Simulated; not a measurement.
# Settings compared: CaYGe

Input:

```yaml
crystal:
  lattice:
    - [4.287358, 0.0, 0.0]
    - [0.0, 4.287358, 0.0]
    - [0.0, 0.0, 8.083699]
  atoms:
    - { symbol: "Y", position: [0.75, 0.25, 0.0] }
    - { symbol: "Y", position: [0.25, 0.75, 0.0] }
    - { symbol: Ge, position: [0.25, 0.25, 0.259] }
    - { symbol: Ge, position: [0.75, 0.75, 0.741] }
    - { symbol: Ca, position: [0.25, 0.25, 0.656] }
    - { symbol: Ca, position: [0.75, 0.75, 0.344] }
  symmetry: { tolerance: 0.0003 }
kpoints:
  mp_grid: { grid: [4, 4, 3], shift: [0, 0, 0] }
magnetization:
  spin_polarized: false
scf:
  occupations: { method: gaussian, width: 0.1316 }
hamiltonian:
  pseudopotentials: { kind: paw }
  xc: pbe
basis:
  ecutwfc: 420
output:
  forces: true
  stress: true
  eigenvalues: true
```

Launch command:

```bash
dft run input.yaml --threads 1 --pin off --max-ram 2560MiB --backend cpu --events-out ev --progress --plain --runs-dir out
```

Origin of the cell: a known structure type with other elements, at an estimated volume, so it need not be a known compound.

Output of this run (shortened):

```
Pseudopotentials: kind: paw
Pseudopotential: Y, paw, valence charge 11, recommended cutoff 420 eV (normal), Y.paw
Pseudopotential: Ge, paw, valence charge 14, recommended cutoff 420 eV (normal), Ge.paw
Pseudopotential: Ca, paw, valence charge 10, recommended cutoff 420 eV (normal), Ca.paw
Functional definition: PBE
  exchange = pbe_x(kappa = kappa, mu = beta*pi^2/3)
  correlation = pbe_c(beta = beta)
Crystal: 6 atoms, lattice volume = 148.590 Å³
Basis set: ecut = 420 eV, 2899 PW (Γ), exchange–correlation on 60×60×120 points (8 copies of the dense FFT grid, shifted against one another)
Bands: 42, of which v1, the nominal top of the filled ones, is band 35 counted from 1 (34 counted from 0)
Symmetry: 16 space group operations
Space group: P4/nmm (ITA 129), of the structure as read, at distance tolerance 1.6e-3 Å
[… 7 lines left out …]
Initial density: superposition of atomic densities (neutral atoms: chi_scale 0, normalization atom), corrected by the library's trained network
Functional: x = pbe(κ = 0.804, μ = 0.219515), c = pbe(β = 0.066725)
SCF iter   1: F=—  HF=-19923.562628 eV  Δρ=4.35e-3  dr2=1.24e-1
SCF iter   2: F=—  HF=-19923.552542 eV  Δρ=2.27e-3  dr2=1.90e-2
SCF iter   3: F=—  HF=-19923.550309 eV  Δρ=8.22e-4  dr2=2.23e-3
SCF iter   4: F=—  HF=-19923.550095 eV  Δρ=2.68e-4  dr2=1.09e-4
SCF iter   5: F=—  HF=-19923.550017 eV  Δρ=9.70e-5  dr2=1.45e-5
SCF iter   6: F=—  HF=-19923.549991 eV  Δρ=2.32e-5  dr2=1.19e-6
SCF iter   7: F=—  HF=-19923.549991 eV  Δρ=7.82e-6  dr2=2.76e-7
SCF iter   8: F=-19923.549991 eV  HF=-19923.549991 eV  Δρ=3.32e-6  dr2=8.19e-8
SCF 1 converged in 8 iterations: F = -19923.549991 eV  dr2 = 8.19e-8
SCF converged after 8 iterations
Free energy (F): -19923.549991 eV
Harris-Foulkes:  -19923.549991 eV  (|F-HF|=6.02e-8)
Internal energy: -19923.473256 eV  (E = F + TS)
E sigma→0 (E₀):  -19923.511624 eV
Entropy (-TS):   -0.076735 eV (-12.789 meV/atom)
Fermi energy:    9.776310 eV
--- Per-component energies (eV) ---
  E_band       = -697.978255
  E_kinetic    = 1403.421910
  E_local      = -7568.126785  (includes V_loc(G=0)·N_el)
  E_nonlocal   = 1064.338488
  E_hartree    = 3070.756102
  E_xc         = -778.134857
  E_vxc        = -877.703736  (∫ρ·V_xc dr)
  E_paw        = -11407.199571  (= ΣΔE_a)
  E_vpaw       = -861.428559  (= ΣTr[D̂ρ^β])
  E_aug_tail   = 0.000602  (compensation charges beyond the density's cutoff)
  E_ewald      = -5708.529144
  E_smearing   = -0.076735  (= −TS)
  Σ components = -19923.549991   (vs F -19923.549991, Δ=0.00e0)
--- Forces (eV/Å), atoms counted from 1 ---
  atom   1  Y      0.000000     0.000000    -0.000000
  atom   2  Y      0.000000     0.000000    -0.000000
  atom   3  Ge     0.000000     0.000000    -0.083570
  atom   4  Ge     0.000000     0.000000     0.083570
  atom   5  Ca     0.000000     0.000000    -0.894166
  atom   6  Ca     0.000000     0.000000     0.894166
  max |Σ_I F_I| component: 1.73e-18 eV/Å
--- Stress (GPa, compression-positive) ---
        8.468416       0.000000       0.000000
        0.000000       8.468416       0.000000
        0.000000       0.000000       4.295935
  P = ⅓ Tr σ = 7.0776 GPa (70.776 kbar)
```

The same input was run again with these changes:

1. `accuracy` default → medium
2. `hamiltonian.hubbard` default → { sites: [{ species: "Y", l: d, u_eff: 2.0 }], double_counting: fll }; `scf.convergence.dr2_threshold` default → 1.0e-11
3. `kpoints.mp_grid.grid` [4, 4, 3] → [5, 5, 4]; `hamiltonian.xc` pbe → revpbe
4. `scf.occupations` { method: gaussian, width: 0.1316 } → { method: fixed }; `scf.max_iter` default → 75

| run | end | SCF iterations | P (GPa) | max force component (eV/Å) | moment (μB) | ΔE(σ→0) (meV/atom) |
| --- | --- | --- | --- | --- | --- | --- |
| base | converged | 8 | 7.08 | 0.894 | – | 0 |
| 1 | converged | 8 | 7.08 | 0.894 | – | 0.00 |
| 2 | converged | 15 | 8.51 | 1.040 | – | – |
| 3 | converged | 8 | 8.20 | 0.916 | – | – |
| 4 | converged | 7 | 7.03 | 0.890 | – | 16.11 |

Energies are compared only where functional, datasets, charge and starting cell are the same.

Not properties of the system: run 4 (fixed occupations whatever the gap).

Caveats of the base run: the k mesh is coarse if the cell is a metal.

Run 3: forces of this functional can be a tenth off on datasets made under PBE.

Time of the base run: 5.4 s of wall time on 1 CPU thread(s) of a shared host, from the program's own first density.
